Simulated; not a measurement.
Mg:
```xyz
3
Lattice="1.5700 0.9065 7.6068 -1.5700 0.9065 7.6068 0.0000 -1.8129 7.6068" Properties=species:S:1:pos:R:3 pbc="T T T"
Mg     0.0000     0.0000     0.0000
Mg     0.0000     0.0000     5.0669
Mg     0.0000     0.0000    17.7535
```

Relaxed with LDA. Special points in fractions of this cell's reciprocal vectors: Γ (0.000, 0.000, 0.000); T (0.500, 0.500, 0.500); H2 (0.824, 0.176, 0.500); H0 (0.500, -0.176, 0.176); L (0.500, 0.000, 0.000); S0 (0.338, -0.338, 0.000); S2 (0.662, 0.000, 0.338); F (0.500, 0.000, 0.500).

Task: List the band energies nearest the Fermi level at these points for DFT-LDA with PAW potentials.

Result: In eV from the Fermi level; about four levels below and three above (degenerate sets whole), none deeper than 8.9 eV; points with the same levels are listed once.

| k | below | above |
|---|---|---|
| Γ | -7.16 -4.59 -4.58 | 2.78 2.78 11.38 11.38 |
| T | -6.52 -6.50 -1.70 -1.21 | 7.97 7.99 11.22 11.22 |
| H2 | -0.47 -0.41 -0.36 -0.36 | 0.92 1.83 2.78 |
| L | -2.16 -2.13 -0.84 -0.09 | 1.00 1.31 5.83 |
| S0 | -0.51 -0.44 -0.43 | 0.04 0.61 2.11 |
| F | -1.97 -1.91 -1.37 -0.80 | 1.94 2.38 4.44 |

Space group R-3m (9R (Sm type)). The first step of the workflow began from a Materials Project structure, measured or hypothetical; the Crystallography Open Database copy checked does not list it. It is not the phase usual at ambient conditions (space group No. 194). The LDA relaxation kept the symmetry of its start; whether a distortion lowers the energy is not shown.

Potentials: the earlier of the program's two PAW sets. The files were generated under PBE; for other functionals the program regenerates the frozen cores, and for LDA and PBEsol the local potential too.
